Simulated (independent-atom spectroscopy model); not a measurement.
# Electron backscattering and penetration of Cs₃LaI₆

Material: Cs₃LaI₆, density 4.239 g/cm³ (from a DFT-relaxed cell). Monte Carlo simulation with 6000 electron tracks, free-atom Dirac elastic cross sections and the Joy-Luo stopping power; no straggling, secondaries or channelling.

Beam tilt 45° from the normal.

| beam (keV) | backscatter coefficient | mean exit energy / beam energy | depth holding 99 % of tracks (nm) | median deposition depth (nm) | radius holding 90 % of exits (nm) |
| --- | --- | --- | --- | --- | --- |
| 2 | 0.48 | 0.73 | 73 | 18 | 39 |
| 15 | 0.52 | 0.78 | 1400 | 370 | 750 |
| 50 | 0.54 | 0.80 | 9400 | 2600 | 5300 |

Run: 2.1 s of CPU time on 1 thread of Intel(R) Xeon(R) Processor @ 2.60GHz (shared host), peak memory 0.87 GiB.
